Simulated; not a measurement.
FeGe:
```xyz
2
Lattice="2.9875 0.0000 0.0000 -1.4937 2.5872 0.0000 0.0000 0.0000 3.4735" Properties=species:S:1:pos:R:3 pbc="T T T"
Fe     0.0000     0.0000     0.0000
Ge     1.4937     0.8624     1.7367
```
The run is spin-polarised; directions of the spins, atom by atom: ↑ 0.

Relaxed with r²SCAN. Special points in fractions of this cell's reciprocal vectors: Γ (0.000, 0.000, 0.000); M (0.500, 0.000, 0.000); K (0.333, 0.333, 0.000); A (0.000, 0.000, 0.500); L (0.500, 0.000, 0.500); H (0.333, 0.333, 0.500).

### Question
List the band energies nearest the Fermi level at these points for r²SCAN in a plane-wave PAW code.

### Answer
In eV from the Fermi level; about four levels below and three above (degenerate sets whole), none deeper than 8.9 eV; … stands for higher levels left out; points with the same levels are listed once.

```csv
k,below,above
Γ ↑,-3.14 -3.14 -1.83 -1.83 -1.14,5.17 …
M ↑,-3.73 -2.04 -1.90 -1.09,2.80 4.89 …
K ↑,-2.58 -1.68 -1.65 -1.09,6.34 …
A ↑,-2.93 -2.93 -2.18 -2.18,8.39 8.39 …
L ↑,-2.92 -2.72 -1.99 -1.87,0.64 2.18 …
H ↑,-4.67 -3.20 -2.99 -2.65,0.49 0.62 1.68
Γ ↓,-0.42 -0.42 -0.26 -0.26,6.68 …
M ↓,-6.93 -2.78 -1.35 -0.52,1.35 2.50 2.82
K ↓,-5.30 -4.73 -2.42 -1.25,1.06 1.24 2.32
A ↓,-0.74 -0.74 -0.01 -0.01,0.81 8.39 8.39
L ↓,-5.41 -4.27 -1.76 -1.40,1.31 1.45 2.01
H ↓,-4.80 -3.86 -3.39 -1.02,1.37 1.88 2.74
```

Space group P-6m2. The cell is a constructed one: a structure type filled with these elements; neither database checked (COD, Materials Project) lists it. COD files the formula under space group No. 198. Its standing as an ambient phase is unchecked. Symmetry was held in the r²SCAN relaxation; its stability against distortions is not shown here. The final state is ferromagnetic, chosen from 4 collinear starts compared on coarse meshes (ties went to the first, and starts can fall back to one state), not a proven ground state. Other orbital occupations within this spin state were not tried. Spin–orbit coupling is left out wherever it is not named.

Potentials: the later of the program's two PAW sets.
